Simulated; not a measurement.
## Energy landscape near a TaRe structure

Theory: DFT PBEsol, scalar-relativistic, plane waves, PAW.

Settings: cutoff 420 eV, Γ-centred mesh 16×16×10 on the computed 2-atom cell, Gaussian smearing of 0.10 eV; no spin polarisation.

Reference cell:

```yaml
crystal:
  lattice:
    - [1.59633, -2.28932, 0.00000]
    - [1.59633, 2.28932, 0.00000]
    - [0.00000, 0.00000, 4.44409]
  atoms:
    - { symbol: Ta, position: [0.50000, 0.50000, 0.50000] }
    - { symbol: Re, position: [0.00000, 0.00000, 0.00000] }
```

Each variant moves atoms of this cell by the vectors given, if any (Å), and then applies a symmetric strain (tensor components, Cartesian axes). The reference cell isn't relaxed at this level. Energies are per atom at zero smearing, counted from the lowest variant. Pressure is positive in compression.

1. strain (xx yy zz yz xz xy, %) 0.81 0.26 2.03 0.00 0.00 0.00
2. strain (xx yy zz yz xz xy, %) 0.11 -0.68 -6.29 0.00 0.00 0.00
3. strain (xx yy zz yz xz xy, %) -4.44 -9.50 2.03 0.00 0.00 0.00

```json
{"result": "A", "ΔE (meV/atom)": "224.6", "P (GPa)": "39.37"}
{"result": "B", "ΔE (meV/atom)": "45.2", "P (GPa)": "18.44"}
{"result": "C", "ΔE (meV/atom)": "0.0", "P (GPa)": "-13.84"}
```

Problem. Which variant gave which result?

Solution. A is 3, B is 2, C is 1. The pressure falls as the cell grows: from the smallest volume to the largest the variants are 3, 2, 1.

Spin–orbit coupling is left out, which can shift energies with elements as heavy as these.

Timing: 3 timed runs behind this (PBEsol single point; inputs of 2 atoms) took 26 to 29 s of wall time each, on one thread (processor not recorded). The program was a development build.
